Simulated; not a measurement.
MoW2S6 (R32) at 2 levels of theory

One geometry, relaxed with PBE; plane waves with PAW potentials, scalar-relativistic. No spin polarisation. Gaps are the least over mesh and band path; pressure is positive in compression.

```
Mo W S
1.0
     2.76084    1.59397    7.75872
    -2.76084    1.59397    7.75872
     0.00000   -3.18795    7.75872
Mo W S
1 2 6
Direct
  0.50000 0.50000 0.50000
  0.83333 0.83333 0.83333
  0.16667 0.16667 0.16667
  0.43266 0.76650 0.09883
  0.09883 0.43266 0.76650
  0.76650 0.09883 0.43266
  0.23350 0.56734 0.90117
  0.90117 0.23350 0.56734
  0.56734 0.90117 0.23350
```

| level | cutoff (eV) | k mesh | gap (eV) | pressure (GPa) |
| --- | --- | --- | --- | --- |
| PBE | 420 | 6×6×6 | 1.53 | 0.0 |

**Question.** What comes out on the same cell with LDA?

**Answer.**
```
level  cutoff (eV)  k mesh  gap (eV)  pressure (GPa)
  LDA          420   6×6×6      1.52            -5.7
```

Spin-orbit coupling matters for the bands of heavy elements and is left out. The cell holds layers, chains or molecules and no dispersion correction was added, so their binding is poorly described.

The cell was found from a structure generator's guess, not taken from experiment.

Wall-clock times with 9 atoms in the input, where recorded: PBE cell relaxation, 62 s; LDA single point, 68 s; PBE single point, 89 s. They ran on 4 threads of Intel Xeon at 2.7 GHz. This isn't a like-for-like benchmark. The hosts were shared, so the times are rough. The program was a development build.
